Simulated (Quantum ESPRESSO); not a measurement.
```
KNaCl2
1.0
    2.08632     1.20454     6.94949
   -2.08632     1.20454     6.94949
    0.00000    -2.40907     6.94949
K Na Cl
1 1 2
Direct
  0.50000   0.50000   0.50000
  0.00000   0.00000   0.00000
  0.74047   0.74047   0.74047
  0.25953   0.25953   0.25953
```
The geometry is a computed Materials Project entry, not a measured one. It is KNaCl2 in R-3m; whether this form has been observed was not checked. Stability against distortions was not tested.

A lattice sum over point charges, one formal value an element (K +1, Na +1, Cl -1), with no Sternheimer factor, costs far less than a self-consistent run. Taken along the main axis of each site's self-consistent tensor, it gives:

| site | V along that axis, point charges (a.u.) |
|---|---|
| K (atom 1) | -0.007 |
| Na (atom 2) | 0.006 |

Task: How do the values of a PBE PAW density (pw.x of a modified build of Quantum ESPRESSO, JTH datasets) with the all-electron reconstruction of Petrilli and co-workers compare?

Result: 
| site | Vzz, PAW (a.u.) | PAW over point charges |
|---|---|---|
| K | -0.113 | 17 |
| Na | 0.027 | 4.3 |
  Cores are frozen. Against all-electron runs on small test molecules, this scheme's |Vzz| missed by +10 % on K. Na had no test against all-electron runs.
